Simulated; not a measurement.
SiBCN: computed property card

SiBCN:
```
SiBCN
1.0
    2.86167     0.00000     0.00000
   -1.43084     2.47828     0.00000
    0.00000     0.00000     4.63498
B Si C N
1 1 1 1
Cartesian
  0.00000   1.65219   2.27768
  1.43084   0.82609   0.00796
  0.00000   1.65219   0.67623
  1.43084   0.82609   2.83180
```

Space group P3m1 (No. 156); conventional cell a = b = 2.862 Å, c = 4.635 Å, α = β = 90.00°, γ = 120.00°.

Method: PBEsol in a plane-wave PAW code. The cell and atoms are relaxed at this level. Other levels are named where they apply.

Cell and energy:

```json
{
  "volume_per_atom": "8.22 Å³",
  "density": "3.28 g/cm³",
  "Formation energy from the elements (no fitted shifts)": "-0.41 eV/atom"
}
```

Electronic structure:

```json
{
  "band_gap": "2.40 eV (indirect)",
  "valence_band_maximum": "at Γ",
  "conduction_band_minimum": "at K (2 equivalent valleys)",
  "smallest_direct_gap_on_the_standard_path": "3.71 eV",
  "electron_effective_mass": "0.28, 0.52, 0.52 mₑ (principal values)",
  "Hole effective mass, band 1 of 2 at the edge": "1.6 along x (mₑ)",
  "Hole effective mass, band 2 of 2 at the edge": "0.30 along x (mₑ)",
  "HSE06 gap on the PBEsol cell": "3.59 eV"
}
```

Mechanics:

```json
{
 "Bulk modulus (Birch–Murnaghan fit)": "264 GPa",
 "Pressure derivative B′": "3.8",
 "Elastic constants (relaxed ions, GPa)": "C11 = 524, C12 = 153, C13 = 77.5, C14 = 42.4, C33 = 731, C44 = 176",
 "mechanical_stability": "stable (all eigenvalues of C positive)",
 "hill_bulk_and_shear_moduli": "265 and 196 GPa",
 "Young's modulus": "472 GPa",
 "Poisson's ratio": "0.20",
 "debye_temperature_from_the_elastic_constants": "1260 K",
 "Piezoelectric stress constants (proper, relaxed ions, C/m²)": "e15 = e24 = -0.59, e16 = e21 = 1.80, e22 = -1.80, e31 = e32 = -0.04, e33 = -0.11"
}
```

Dielectric response:

```json
{
 "Electronic dielectric constant ε∞ (DFPT)": "6.06 (xx = yy), 5.97 (zz)",
 "Static dielectric constant ε0 (ions relaxed, cell fixed)": "11.4 (xx = yy), 9.09 (zz)",
 "Born charges (a third of the trace)": "B +2.05, Si +2.85, C -2.59, N -2.32 e",
 "Largest static χ(2) component": "12 pm/V"
}
```

Phonons:

```json
{
  "Highest zone-centre frequency (without LO–TO term)": "1010 cm⁻¹",
  "zone_centre_stability": "no imaginary mode at Γ",
  "dynamical_stability_on_the_path": "stable (no imaginary branch)",
  "zero_point_energy": "119.6 meV/atom",
  "Vibrational entropy at 300 K": "7.7 J/(K·mol of atoms)"
}
```

The start of the workflow was typed in or built on a structure type; neither database checked (COD, Materials Project) lists it. Its standing as an ambient phase is unchecked. The cell was relaxed with PBEsol under the symmetry of its start. The volume moved by -19 % from the start of the relaxation. Signs of piezoelectric constants follow the polarity of the cell as given. The references are the lowest solids computed at this level, not always the standard phases (solids in place of the gases).

Potentials: the earlier of the program's two PAW sets. The files were generated under PBE; for other functionals the program regenerates the frozen cores, and for LDA and PBEsol the local potential too.
